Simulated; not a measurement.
**Cu2HgGeSe4: settings compared**

Run with:

```bash
dft run input.yaml --threads 1 --pin off --max-ram 2560MiB --backend cpu --events-out ev --progress --plain --runs-dir out
```

The input file (plane waves):

```yaml
crystal:
  lattice:
    - [0.056173, 5.76192, 0.202831]
    - [6.051356, 0.056173, 0.099731]
    - [2.957963, 2.714205, -5.256107]
  atoms:
    - { symbol: Se, position: [0.381001, 0.362264, 0.76705] }
    - { symbol: Se, position: [0.616915, 0.1227, 0.262908] }
    - { symbol: Se, position: [0.881466, 0.868626, 0.733857] }
    - { symbol: Se, position: [0.159668, 0.598107, 0.248496] }
    - { symbol: Ge, position: [0.500701, 0.504977, 0.010328] }
    - { symbol: Hg, position: [0.013227, 0.981434, 0.003626] }
    - { symbol: Cu, position: [0.728942, 0.224336, 0.521817] }
    - { symbol: Cu, position: [0.246069, 0.753812, 0.519366] }
kpoints:
  mp_grid: { grid: [4, 4, 4], shift: [0.0, 0.5, 0.0] }
magnetization:
  spin_polarized: true
scf:
  occupations: { method: fermi_dirac }
hamiltonian:
  pseudopotentials: { kind: paw }
  xc: pbesol
  hubbard:
    projectors: all-electron-ortho-atomic
    sites: [{ species: Cu, l: d, u_eff: 5.92 }]
    double_counting: amf
basis:
  ecutwfc: 420
output:
  forces: true
  stress: true
  eigenvalues: true
```

Origin of the cell: a cell with some sites substituted, so it need not be a known compound.

The smearing width isn't typed, so it takes its default of 0.1 eV.

Output of this run (shortened):

```
Se: projections on atomic orbitals take those of the free atom [Ar] 3d10 4s2 4p4, of charge +0.00 (hamiltonian.pseudopotentials.projection_atoms); the dataset's partial waves leave at most 2. […]
Ge: projections on atomic orbitals take those of the free atom [Ar] 3d10 4s2 4p2, of charge +0.00 (hamiltonian.pseudopotentials.projection_atoms); the dataset's partial waves leave at most 1. […]
Hg: projections on atomic orbitals take those of the free atom [Kr 4d10 4f14] 5s2 5p6 5d10 6s2, of charge +0.00 (hamiltonian.pseudopotentials.projection_atoms); the dataset's partial waves le […]
Cu: projections on atomic orbitals take those of the free atom [Ne] 3s2 3p6 3d10 4s1, of charge +0.00 (hamiltonian.pseudopotentials.projection_atoms); the dataset's partial waves leave at mos […]
Pseudopotentials: kind: paw
Pseudopotential: Se, paw, valence charge 16, recommended cutoff 420 eV (normal), Se.paw
Pseudopotential: Ge, paw, valence charge 14, recommended cutoff 420 eV (normal), Ge.paw
Pseudopotential: Hg, paw, valence charge 20, recommended cutoff 420 eV (normal), Hg.paw
Pseudopotential: Cu, paw, valence charge 19, recommended cutoff 420 eV (normal), Cu.paw
Functional definition: PBEsol
  exchange = pbesol_x
  correlation = pbesol_c
Crystal: 8 atoms, lattice volume = 188.233 Å³
Basis set: ecut = 420 eV, 3685 PW (Γ), exchange–correlation on 80×90×90 points (8 copies of the dense FFT grid, shifted against one another)
[… 16 lines left out …]
Initial density: superposition of atomic densities (chi_scale 0.1, normalization cell, long waves kept (reshape's long-wave potential 0.01 eV rms))
Functional: x = pbesol(κ = 0.804, μ = 0.123457), c = pbesol(β = 0.046)
SCF iter   1: F=—  HF=-52797.948433 eV  Δρ=2.21e-2  dr2=4.24e0  dr2_m=0.00e0  M=0.000 μB ∫|m|=0.000 μB  defer=34
SCF iter   2: F=—  HF=-52797.190322 eV  Δρ=1.30e-2  dr2=1.19e0  dr2_m=0.00e0  M=0.000 μB ∫|m|=0.000 μB  defer=142
SCF iter   3: F=—  HF=-52793.948073 eV  Δρ=3.53e-2  dr2=1.32e0  dr2_m=8.84e-1  M=3.269 μB ∫|m|=3.337 μB  defer=130
SCF iter   4: F=—  HF=-52796.669180 eV  Δρ=2.23e-2  dr2=5.55e-1  dr2_m=7.45e-1  M=0.109 μB ∫|m|=0.277 μB  defer=319
SCF iter   5: F=—  HF=-52796.750771 eV  Δρ=1.81e-2  dr2=2.58e-1  dr2_m=3.16e-1  M=0.094 μB ∫|m|=0.216 μB  defer=278
[… 5 lines left out …]
SCF iter  11: F=—  HF=-52796.825644 eV  Δρ=7.59e-5  dr2=6.42e-5  dr2_m=0.00e0  M=0.000 μB ∫|m|=0.000 μB  defer=129
SCF iter  12: F=—  HF=-52796.825698 eV  Δρ=1.00e-4  dr2=5.33e-5  dr2_m=0.00e0  M=0.000 μB ∫|m|=0.000 μB  defer=129
SCF iter  13: F=—  HF=-52796.825694 eV  Δρ=3.75e-5  dr2=7.59e-6  dr2_m=0.00e0  M=0.000 μB ∫|m|=0.000 μB  defer=129
SCF iter  14: F=—  HF=-52796.825696 eV  Δρ=1.63e-5  dr2=1.54e-6  dr2_m=0.00e0  M=0.000 μB ∫|m|=0.000 μB  defer=129
SCF iter  15: F=-52796.825697 eV  HF=-52796.825696 eV  Δρ=3.47e-6  dr2=9.92e-8  dr2_m=0.00e0  M=0.000 μB ∫|m|=0.000 μB
SCF 1 converged in 15 iterations: F = -52796.825697 eV  dr2 = 9.92e-8
SCF converged after 15 iterations
Magnetization: 0.0000 μB (68.0000 up, 68.0000 down)
Absolute magnetization: 0.0000 μB (∫|ρ↑−ρ↓|)
Spin contamination: 0.0000 ħ² per cell (⟨S²⟩ above its minimum at these occupations)
Per-site moments (μB) at R_I (Å): [(0.0, 1.002824), (0.0, 0.969239), (0.0, 0.959929), (0.0, 0.922859), (0.0, 0.922859), (0.0, 1.040424), (0.0, 0.969239), (0.0, 0.959929)]
Free energy (F): -52796.825697 eV
Harris-Foulkes:  -52796.825696 eV  (|F-HF|=1.02e-7)
Internal energy: -52796.795368 eV  (E = F + TS)
E sigma→0 (E₀):  -52796.810532 eV
Entropy (-TS):   -0.030329 eV (-3.791 meV/atom)
Fermi energy:    8.902378 eV
--- Per-component energies (eV) ---
  E_band       = -3179.191182
  E_kinetic    = 1788.640861
  E_local      = -26616.319679  (includes V_loc(G=0)·N_el)
  E_nonlocal   = -1070.581242
  E_hartree    = 12238.710936
  E_xc         = -880.864865
  E_vxc        = -943.822227  (∫ρ·V_xc dr)
  E_hubbard    = -0.003915  (on-site DFT+U / exact-exchange correction)
  E_vhub       = -0.007832  (the Hubbard potential's part of the band-sum identity)
  E_paw        = -22520.547024  (= ΣΔE_a)
  E_vpaw       = -814.494803  (= ΣTr[D̂ρ^β])
  E_aug_tail   = -0.000658  (compensation charges beyond the density's cutoff)
  E_ewald      = -15741.522575
  E_core_change = 5.692794  (= ΣΔE_core)
[… 9 lines left out …]
  atom   5  Ge    -1.132322     1.203775     1.140415
  atom   6  Hg     0.653552    -0.200404    -0.149579
  atom   7  Cu     0.257014    -0.024332    -0.044993
  atom   8  Cu    -0.376038     0.322601     0.244868
  max |Σ_I F_I| component: 9.18e-6 eV/Å
--- Stress (GPa, compression-positive) ---
       -1.693820      -1.630999      -2.211843
       -1.630999       0.591391      -1.914159
       -2.211843      -1.914159       1.351281
  P = ⅓ Tr σ = 0.0830 GPa (0.830 kbar)
Occupation matrices written to <dir>
```

The same input was run again with these changes:

1. `basis.ecutwfc` 420 → "550 eV"
2. `scf.n_extra_bands` default → 2
3. `hamiltonian.hubbard` { projectors: all-electron-ortho-atomic, sites: [{ species: Cu, l: d, u_eff: 5.92 }], double_counting: amf } → { sites: [{ species: Cu, l: d, u_eff: 8.0 }], double_counting: fll }; `basis.ecutrho_ratio` default → 12
4. `scf.mixing.algorithm` default → anderson; `scf.mixing.beta` default → 0.2

```csv
run,end,SCF iterations,P (GPa),max force component (eV/Å),moment (μB),ΔE(σ→0) (meV/atom)
base,converged,15,0.08,2.311,0.00,0
1,converged,16,0.08,2.311,0.00,-1.46
2,converged,16,0.08,2.311,0.00,0.00
3,converged,15,0.55,2.026,0.00,–
4,converged,19,0.08,2.311,0.00,0.00
```

Energies are compared only where functional, datasets, charge and starting cell are the same.

Caveats of the base run: no moments, though an odd count or open d shells may carry them; no spin-orbit coupling, though heavy elements are present; spin is on but no moment was typed; the k mesh is coarse if the cell is a metal.

Time of the base run: 50 s on 1 thread of Intel(R) Xeon(R) 6975P-C (Granite Rapids) (shared host), peak memory 1.2 GiB, from the program's own first density.
